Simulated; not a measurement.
Input and command of a calculation (plane waves; scalar-relativistic PAW potentials unless the input names others):

```yaml
crystal:
  lattice:
    - [5.115, 0.0, 0.0]
    - [0.0, -5.115, 0.0]
    - [0.0, 0.0, -5.115]
  atoms:
    - { symbol: Hf, position: [-0.027648359, 0.472351641, 0.5] }
    - { symbol: Hf, position: [0.5, 0.0, 0.5] }
    - { symbol: Hf, position: [0.5, 0.5, 0.0] }
    - { symbol: Hf, position: [0.0, 0.0, 0.0] }
    - { symbol: O, position: [0.25, 0.25, 0.25] }
    - { symbol: O, position: [0.75, 0.75, 0.25] }
    - { symbol: O, position: [0.75, 0.25, 0.75] }
    - { symbol: O, position: [0.25, 0.75, 0.75] }
    - { symbol: O, position: [0.75, 0.75, 0.75] }
    - { symbol: O, position: [0.25, 0.25, 0.75] }
    - { symbol: O, position: [0.25, 0.75, 0.25] }
    - { symbol: O, position: [0.75, 0.25, 0.25] }
basis:
  ecutwfc: 420
kpoints:
  mp_grid: { grid: [6, 6, 6] }
hamiltonian:
  xc: lda
scf:
  occupations: { method: tetrahedron }
output:
  forces: true
  eigenvalues: true
  stress: true
```

```bash
dft run input.yaml --threads 2 --pin off --max-ram 5120MiB --backend cpu --events-out ev --progress --plain --runs-dir out
```

Abridged log:
```
Warning: output.forces, output.stress, relax.cell or npt_langevin: where a Kohn–Sham band that disperses or a degenerate level is filled in part under the method tetrahedron, the forces or the stress that this run publishes need not agree with its energy (scf.occupations.method in the input reference, under Limitations); prefer a smearing scheme for the forces or the stress
Basis set: ecut = 420 eV, 2601 PW (Γ)
Bands: 93, of which v1, the nominal top of the filled ones, is band 76 counted from 1 (75 counted from 0)
Symmetry: 4 space group operations
k-points: 52 of 216 (time reversal used)
SCF iter   1: F=—  HF=-66371.313760 eV  |F-HF|=—  |Δ(HF+E_count)|=         —  Δρ=1.88e-2  dr2=4.27e-1  ethr=1.77e-3  ⟨swp⟩=6.0  Hψ=14490  notcnv=0  defer=179
SCF iter   2: F=—  HF=-66371.209239 eV  |F-HF|=—  |Δ(HF+E_count)|=   1.05e-1  Δρ=4.74e-3  dr2=9.49e-3  ethr=2.81e-4  ⟨swp⟩=2.0  Hψ=8457  notcnv=0  defer=483
SCF iter   3: F=—  HF=-66371.206526 eV  |F-HF|=—  |Δ(HF+E_count)|=   2.71e-3  Δρ=2.39e-3  dr2=3.44e-3  ethr=6.24e-6  ⟨swp⟩=2.0  Hψ=7630  notcnv=0  defer=486
SCF iter   4: F=—  HF=-66371.206392 eV  |F-HF|=—  |Δ(HF+E_count)|=   1.34e-4  Δρ=1.18e-3  dr2=1.16e-3  ethr=2.26e-6  ⟨swp⟩=2.0  Hψ=8397  notcnv=0  defer=486
SCF iter   5: F=—  HF=-66371.205549 eV  |F-HF|=—  |Δ(HF+E_count)|=   8.43e-4  Δρ=2.88e-4  dr2=8.53e-5  ethr=7.60e-7  ⟨swp⟩=2.0  Hψ=8492  notcnv=0  defer=486
SCF iter   6: F=—  HF=-66371.205517 eV  |F-HF|=—  |Δ(HF+E_count)|=   3.17e-5  Δρ=5.53e-5  dr2=4.12e-6  ethr=5.61e-8  ⟨swp⟩=2.0  Hψ=8700  notcnv=0  defer=486
SCF iter   7: F=—  HF=-66371.205516 eV  |F-HF|=—  |Δ(HF+E_count)|=   1.39e-6  Δρ=3.90e-5  dr2=1.77e-6  ethr=2.71e-9  ⟨swp⟩=2.0  Hψ=8702  notcnv=0  defer=486
SCF iter   8: F=-66371.205516 eV  HF=-66371.205516 eV  |F-HF|=2.34e-8  |Δ(HF+E_count)|=   3.48e-7  Δρ=5.58e-6  dr2=4.78e-8  ethr=6.58e-11  ⟨swp⟩=6.2  Hψ=22977  notcnv=0
SCF 1 converged in 8 iterations: F = -66371.205516 eV  dr2 = 4.78e-8
SCF converged after 8 iterations
Stability not checked: this state was not tested for a lower state beside it, because cold or Methfessel-Paxton smearing, or corrected tetrahedra, fill the levels in a way that the test cannot read (fill_not_monotonic; see scf.lower_state_search)
Free energy (F): -66371.205516 eV
Harris-Foulkes:  -66371.205516 eV  (|F-HF|=2.34e-8)
Internal energy: -66371.205516 eV  (E = F + TS)
E sigma→0 (E₀):  -66371.205516 eV
Fermi energy:    15.350688 eV
--- Forces (eV/Å), atoms counted from 1 ---
  atom   1  Hf     1.97136662    -1.97136662     0.00000000
  atom   2  Hf    -1.23643876     1.23643876     0.00000000
  atom   3  Hf    -1.22091364    -1.18688462     0.00000000
  atom   4  Hf     1.18688462     1.22091364     0.00000000
  atom   5  O     -0.11634469     0.08632418    -0.02456179
  atom   6  O     -0.08632418     0.11634469    -0.02456179
  atom   7  O     -0.28186381     0.28186381    -0.18953726
  atom   8  O      0.13408551    -0.13408551    -0.19856269
  atom   9  O     -0.08632418     0.11634469     0.02456179
  atom  10  O     -0.11634469     0.08632418     0.02456179
  atom  11  O      0.13408551    -0.13408551     0.19856269
  atom  12  O     -0.28186381     0.28186381     0.18953726
--- Stress (GPa, compression-positive) ---
      -15.471502      -1.180397       0.000000
       -1.180397     -15.471502       0.000000
        0.000000       0.000000     -15.169772
  P = ⅓ Tr σ = -15.3709 GPa (-153.709 kbar)
```

Apart from outputs and empty bands, the input differs from a reference run on usual settings in scf.occupations.width: 0.05 → not typed; scf.occupations.method: "gaussian" → "tetrahedron". The reference, at the same geometry (not necessarily relaxed), gave pressure -15.37 GPa, largest force 2.788 eV/Å, gap on the mesh 3.25 eV. This run converged in 8 SCF iterations (reference: 8) with an energy at zero smearing within 0.01 meV/atom of the reference's, pressure -15.37 GPa, largest force 2.788 eV/Å, gap on the mesh 3.25 eV.

It took 38 s on 2 threads of Arm Neoverse V1, on a shared host, peak memory 0.7 GiB.